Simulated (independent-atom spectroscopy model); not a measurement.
Simulated ion backscattering from a thin film (Rutherford cross sections with L'Ecuyer screening, mean atomic weights, no energy loss or resonances); ideal resolution, and atoms about as light as the ion give no peak. Conditions: 2 MeV ⁴He ions, scattering angle 160°.

**Question.** Every element of the compound shows at least one peak. Which elements are present, and in what ratio?

```
energy (keV)  relative intensity
        1288                62.3
        1566                61.3
        1668               100.0
```

In this model the signal per atom, relative to the largest, is 0.208 for the peak at 1288, 0.613 for the peak at 1566, 1.00 for the peak at 1668.

**Answer.** RbCuCl₃. Assignments: 1288 Cl, 1566 Cu, 1668 Rb. Intensity over signal per atom gives Cl 62.3/0.208 ≈ 300, Cu 61.3/0.613 ≈ 100, Rb 100.0/1.00 ≈ 100, in the ratio 3 : 1 : 1.
